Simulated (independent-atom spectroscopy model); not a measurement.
# Angle-resolved photoemission from 8 nm CoSi₂ on GaN

Simulated: angle-resolved photoelectron peak ratio of a uniform film on a substrate, with effective attenuation lengths from TPP-2M inelastic mean free paths (nominal band gaps) corrected for elastic scattering by the single-scattering albedo, Dirac-Hartree-Slater cross sections, magic-angle geometry in the dipole approximation. Angles are from the surface normal. Film CoSi₂ (4.53 g/cm³) on GaN (6.15 g/cm³), photon energy 1253.6 eV, peaks Co 2p3/2 (film) and Ga 3p3/2 (substrate).

Attenuation lengths: 0.909 nm for the film peak in the film, 1.90 nm for the substrate peak in the film and 1.76 nm in the substrate.

The ratio is R = R∞·[1 − exp(−d/(L_f cos θ))]/exp(−d/(L_s cos θ)), with L_f and L_s the first two lengths and R∞ = 1.702 the ratio of the bulk signals, which holds the third.

```csv
emission angle (°),film/substrate ratio
0,113
10,121
20,149
30,217
```
